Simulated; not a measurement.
With plane-wave PAW PBE, CeAs in the rock salt structure (Fm-3m) relaxes to a = 5.987 Å. Ce has 6 nearest neighbours from 2.99 Å (octahedral); As has 6 nearest neighbours from 2.99 Å (octahedral). Against the elements it lies at -1.43 eV/atom, with no fitted shifts.

Electronic character: metallic (no gap). The magnetic state found is ferromagnetic. The net moment is 0.38 μB per atom.

The workflow started from an entry of the Crystallography Open Database (COD). Its standing as an ambient phase is unchecked. The cell was relaxed with PBE under the symmetry of its start; its stability against distortions is not shown here. The final state is ferromagnetic, chosen from 3 collinear starts compared on coarse meshes (ties went to the first, and starts can fall back to one state), not a proven ground state. Caveat: open 4f shells can settle in a state that is not the lowest. No Hubbard U is applied. The references are the lowest solids computed at this level, not always the standard phases. Scalar-relativistic: spin–orbit coupling is off unless named, which matters more the heavier the elements.

Potentials: the later of the program's two PAW sets.
